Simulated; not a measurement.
Hg:
```
CELL_PARAMETERS angstrom
      1.87298     1.08137     2.17459
     -1.87298     1.08137     2.17459
      0.00000    -2.16273     2.17459
ATOMIC_POSITIONS crystal
  Hg 0.00000 0.00000 0.00000
```

Relaxed with r²SCAN. Special points in fractions of this cell's reciprocal vectors: Γ (0.000, 0.000, 0.000); T (0.500, 0.500, 0.500); H2 (0.668, 0.332, 0.500); H0 (0.500, -0.332, 0.332); L (0.500, 0.000, 0.000); S0 (0.416, -0.416, 0.000); S2 (0.584, 0.000, 0.416); F (0.500, 0.000, 0.500).

Problem. List the band energies nearest the Fermi level at these points for DFT-r²SCAN with PAW potentials.

Solution. In eV from the Fermi level; about four levels below and three above (degenerate sets whole), none deeper than 8.9 eV; … stands for higher levels left out; points with the same levels are listed once.

| k | below | above |
|---|---|---|
| Γ | -8.02 -8.02 -6.49 -6.49 -6.49 | … |
| T | -7.56 -7.56 -5.85 -5.85 | 1.03 2.04 … |
| H2 | -7.61 -7.14 -6.70 -6.06 | 0.80 2.69 … |
| L | -6.53 -6.45 -2.74 -1.54 | … |
| S0 | -6.65 -6.54 -6.11 -0.58 | 1.06 … |
| F | -8.01 -6.62 -6.52 -5.81 | 0.33 0.39 … |

Space group R-3m (simple rhombohedral). The r²SCAN relaxation kept the symmetry of its start. The substance is a gas or liquid at ambient conditions; this is its low-temperature solid. Scalar-relativistic: spin–orbit coupling is off unless named, which matters more the heavier the elements.

Potentials: the later of the program's two PAW sets.
